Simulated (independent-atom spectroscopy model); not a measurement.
## BaBi₂Pd₂: calculated X-ray and electron spectroscopy data

Density 9.573 g/cm³ (from a DFT-relaxed cell); formula mass 768 g/mol; mass fractions Ba 17.9 %, Bi 54.4 %, Pd 27.7 %.

**Photoelectron survey.** Simulated survey. Each area is atoms × Dirac-Hartree-Slater cross section × dipole angular factor (unpolarised light) × TPP-2M mean free path, with flat transmission and tabulated elemental binding energies, so there are no chemical shifts. The TPP-2M gap parameter is set to 0, which shortens the paths if the solid is an insulator. At this photon energy non-dipole terms are ignored and TPP-2M is extrapolated. Listed are full shells bound by more than 14 eV, with kinetic energy above 150 eV and area above 1 % of the strongest (a doublet is listed only if both partners pass the cuts on binding and kinetic energy, and then whole if its stronger partner passes 1 %); Auger lines and the 2s levels of N, O and F are left out, and shallow levels are bands in real solids.

Conditions: photon energy 2984.3 eV, 54.7° between source and analyser.

Peaks as binding energy (eV) (assignment, relative intensity): 23.8 (Bi 5d5/2, 8.4), 26.9 (Bi 5d3/2, 6.2), 50.9 (Pd 4p3/2, 5.5), 55.7 (Pd 4p1/2, 3.0), 87.1 (Pd 4s, 3.2), 89.9 (Ba 4d5/2, 5.0), 92.6 (Ba 4d3/2, 3.6), 92.6 (Bi 5p3/2, 8.4), 119.0 (Bi 5p1/2, 3.9), 157.0 (Bi 4f7/2, 27.3), 159.3 (Bi 5s, 3.5), 162.3 (Bi 4f5/2, 21.8), 178.6 (Ba 4p3/2, 6.5), 192.0 (Ba 4p1/2, 3.4), 253.5 (Ba 4s, 3.1), 335.2 (Pd 3d5/2, 18.7), 340.5 (Pd 3d3/2, 13.1), 440.1 (Bi 4d5/2, 59.2), 464.0 (Bi 4d3/2, 42.2), 532.3 (Pd 3p3/2, 30.7), 559.9 (Pd 3p1/2, 16.2), 671.6 (Pd 3s, 14.1), 678.8 (Bi 4p3/2, 35.6), 780.5 (Ba 3d5/2, 25.8), 795.7 (Ba 3d3/2, 18.1), 805.2 (Bi 4p1/2, 14.7), 939.0 (Bi 4s, 11.2), 1063.0 (Ba 3p3/2, 23.7), 1137.0 (Ba 3p1/2, 11.9), 1293.0 (Ba 3s, 8.5), 2580.0 (Bi 3d5/2, 100.0), 2688.0 (Bi 3d3/2, 58.4).

**Electron mean free paths.** Calculated: TPP-2M for λ, Dirac partial waves of free atoms for elastic scattering, and the effective attenuation length L = λ(1 − 0.738 ω), ω being the single-scattering albedo. The TPP-2M gap parameter is set to 0, which shortens the paths if the solid is an insulator. Both formulas are extrapolated above 2 keV.

TPP-2M valence count per formula unit: 32; free-electron plasmon energy 18.2 eV.

```
energy (eV)  inelastic λ (nm)  elastic (nm)  transport (nm)  albedo  attenuation length (nm)
        100             0.518         0.289           0.996   0.342                    0.387
        700              1.49         0.772            3.15   0.321                     1.13
       1200              2.21          1.01            5.20   0.299                     1.72
       1400              2.49          1.09            6.09   0.290                     1.96
       1960              3.23          1.29            8.88   0.267                     2.60
       3000              4.54          1.61            15.0   0.232                     3.76
       5000              6.88          2.13            29.5   0.189                     5.92
       7830              9.98          2.77            55.7   0.152                     8.86
```

**Electron-excited X-ray lines.** Calculated thin-foil intensities (RBEB ionisation, xraylib yields and rates) for an ideal detector. Only a fixed set of main lines is modelled (Kα, Kβ; from Sc Lℓ, Lη, Lα, Lβ1-4,6,15, Lγ1-3; from Gd Mα and Mβ, which are rough), and Siegbahn partners within 80 eV are merged at their weighted mean. Lines under 0.5 % are left out.

Conditions: 200 keV beam, spectrum up to 20 keV.

| energy (keV) | assignment | relative intensity |
| --- | --- | --- |
| 2.422 | Bi Mα1,2 | 100.0 |
| 2.503 | Pd Lℓ | 2.4 |
| 2.525 | Bi Mβ | 51.0 |
| 2.660 | Pd Lη | 0.70 |
| 2.838 | Pd Lα1,2 | 63.4 |
| 2.990 | Pd Lβ1 | 23.5 |
| 3.062 | Pd Lβ3,4 | 5.5 |
| 3.172 | Pd Lβ2,15 | 5.1 |
| 3.329 | Pd Lγ1 | 2.0 |
| 3.553 | Pd Lγ2,3 | 0.95 |
| 3.954 | Ba Lℓ | 1.1 |
| 4.465 | Ba Lα1,2 | 28.0 |
| 4.827 | Ba Lβ1 | 12.5 |
| 4.897 | Ba Lβ3,4 | 4.9 |
| 5.157 | Ba Lβ2,15 | 4.4 |
| 5.531 | Ba Lγ1 | 2.0 |
| 5.804 | Ba Lγ2,3 | 1.1 |
| 9.419 | Bi Lℓ | 3.2 |
| 10.731 | Bi Lα2 | 6.1 |
| 10.839 | Bi Lα1 | 53.7 |
| 11.712 | Bi Lη | 0.56 |
| 12.480 | Bi Lβ6 | 0.79 |
| 12.691 | Bi Lβ4 | 2.7 |
| 12.976 | Bi Lβ2,15 | 11.6 |
| 13.024 | Bi Lβ1 | 20.5 |
| 13.211 | Bi Lβ3 | 2.9 |
| 15.248 | Bi Lγ1 | 4.2 |
| 15.582 | Bi Lγ2 | 0.69 |
| 15.709 | Bi Lγ3 | 0.81 |
